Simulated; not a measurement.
TiPbO$_{3}$:
```
CELL_PARAMETERS angstrom
      3.93505     0.00000     0.00000
      0.00000     3.93505     0.00000
      0.00000     0.00000     3.93505
ATOMIC_POSITIONS crystal
  Pb 0.00000 0.00000 0.00000
  Ti 0.50000 0.50000 0.50000
  O  0.00000 0.50000 0.50000
  O  0.50000 0.50000 0.00000
  O  0.50000 0.00000 0.50000
```

Plane-wave PAW r²SCAN gives a gap of 1.92 eV without spin–orbit coupling, maximum at X, minimum at Γ.

Problem. What happens when spin–orbit coupling is switched on?

Solution. The gap decreases by 0.04 eV, to 1.88 eV; maximum at X, minimum at Γ.

Problem. Give the electron effective mass with spin–orbit coupling, band 1 of 2 at the edge.

Solution. 1.5 along [100], 0.95 along [110], 0.75 along [111] (mₑ).

Problem. Give the electron effective mass with spin–orbit coupling, band 2 of 2 at the edge.

Solution. 0.48 along [100], 0.57 along [110], 0.68 along [111] (mₑ).

Problem. Give the hole effective mass with spin–orbit coupling.

Solution. 0.23, 0.75, 0.75 mₑ (principal values).

Space group Pm-3m (cubic perovskite). This is a known high-temperature phase of the composition, computed here at zero pressure and temperature. The r²SCAN relaxation kept the symmetry of its start. At this level the phase is dynamically unstable (imaginary phonons). No spin polarisation was allowed.

Potentials: the later of the program's two PAW sets.
